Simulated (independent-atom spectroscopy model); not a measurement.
## LiNdW₂O₈: electron backscattering and penetration

Material: LiNdW₂O₈, density 6.614 g/cm³ (from a DFT-relaxed cell). Monte Carlo simulation with 6000 electron tracks, free-atom Dirac elastic cross sections and the Joy-Luo stopping power; no straggling, secondaries or channelling.

Beam tilt 70° from the normal.

| beam (keV) | backscatter coefficient | mean exit energy / beam energy | depth holding 99 % of tracks (nm) | median deposition depth (nm) | radius holding 90 % of exits (nm) |
| --- | --- | --- | --- | --- | --- |
| 5 | 0.61 | 0.80 | 150 | 31 | 86 |
| 20 | 0.64 | 0.84 | 1300 | 310 | 700 |
| 25 | 0.66 | 0.84 | 1800 | 450 | 1000 |

Run: 0.84 s of CPU time on 1 thread of Intel(R) Xeon(R) Processor @ 2.60GHz (shared host), peak memory 0.87 GiB.
